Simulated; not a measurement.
## ZnS with Ag replacing Zn: do the settings matter for the field gradients?

Cell: a supercell of ZnS (space group P6_3mc) built from a structure deposited in the COD, with all atoms left at the host's positions.

Space group P31m (No. 157); a = 6.6211, c = 12.5200 Å, γ = 120.00°.

| site | Wyckoff | site symmetry | x | y | z |
| --- | --- | --- | --- | --- | --- |
| Zn1 | 3c | ..m | 0.6667 | 0.6667 | 0.0000 |
| Zn4 | 3c | ..m | 0.6667 | 0.6667 | 0.5000 |
| Ag | 1a | 3.m | 0.0000 | 0.0000 | 0.2500 |
| Zn8 | 2b | 3.. | 0.3333 | 0.6667 | 0.2500 |
| Zn10 | 3c | ..m | 0.0000 | 0.6667 | 0.7500 |
| S13 | 3c | ..m | 0.6667 | 0.6667 | 0.1875 |
| S16 | 3c | ..m | 0.6667 | 0.6667 | 0.6875 |
| S19 | 1a | 3.m | 0.0000 | 0.0000 | 0.4375 |
| S20 | 2b | 3.. | 0.3333 | 0.6667 | 0.4375 |
| S22 | 3c | ..m | 0.0000 | 0.6667 | 0.9375 |

One atom of each set is listed.

Reference run. Level of theory: DFT, PBE, plane waves and PAW, scalar-relativistic, 420 eV cutoff, Γ-centred 3×3×2 k-points, Fermi–Dirac smearing 0.01 eV, cell charge -1.

Problem. The input is changed as follows: `total_charge`: -1 → -2. What happens to V_zz (10²¹ V/m²) and η?

Solution. 

```json
{"site": "Zn1", "V_zz reference": "-1.27", "η reference": "0.19", "V_zz changed": "-1.17", "η changed": "0.08"}
{"site": "Zn4", "V_zz reference": "-1.18", "η reference": "0.75", "V_zz changed": "-0.95", "η changed": "0.51"}
{"site": "Ag", "V_zz reference": "1.81", "η reference": "0.00", "V_zz changed": "0.95", "η changed": "0.00"}
{"site": "Zn8", "V_zz reference": "1.56", "η reference": "0.00", "V_zz changed": "1.07", "η changed": "0.00"}
{"site": "Zn10", "V_zz reference": "-0.47", "η reference": "0.27", "V_zz changed": "-0.63", "η changed": "0.17"}
{"site": "S13", "V_zz reference": "-3.90", "η reference": "0.78", "V_zz changed": "-3.62", "η changed": "0.56"}
{"site": "S16", "V_zz reference": "-0.88", "η reference": "0.00", "V_zz changed": "-0.91", "η changed": "0.02"}
{"site": "S19", "V_zz reference": "-3.73", "η reference": "0.00", "V_zz changed": "-3.61", "η changed": "0.00"}
{"site": "S20", "V_zz reference": "-0.49", "η reference": "0.00", "V_zz changed": "-0.29", "η changed": "0.00"}
{"site": "S22", "V_zz reference": "0.53", "η reference": "0.51", "V_zz changed": "0.29", "η changed": "0.79"}
```

The largest change of V_zz is on Ag, from 1.81 to 0.95. In per cent, |V_zz| changes by -7 to -3 on S (all sites that start above 2). Where |V_zz| stays above 0.1, η moves most on S22, from 0.51 to 0.79. The changed cell holds a charge of -2 on a uniform background, so it isn't the same centre. It has an odd number of electrons and no spin polarisation, so the extra carrier is shared by both spins and spread out, where a real one carries spin and can localise. The gap no longer holds the Fermi energy in the changed run, so its gradients also hang on the k-mesh and the smearing. SCF iterations: 11 and 22.

On the reference run: The defect repeats with the cell of 24 atoms, so it feels its images: sites between two images don't show the values beside a lone defect, and zeros or small values of η there can come from the images' arrangement. S and Zn carry a gradient in the pure host already, so the values there aren't the defect's effect alone. A uniform background compensates the cell's charge. Without spin–orbit coupling (the program notes it for Ag) the gradients can shift by some per cent, and by up to a factor of two, as the program warns. The neighbours have not yet relaxed around the defect (largest force 1.7 eV/Å), so a real crystal will differ.

Of two timed runs behind this (inputs of 24 atoms), the shorter took 81 s of wall time and the longer 1.9 min, on one thread of Arm Neoverse V1. Launch command: `dft run input.yaml --threads 1 --pin off --max-ram 3072MiB --backend cpu --events-out ev --progress --plain --runs-dir out`. The machines were shared, and the program was a development build.
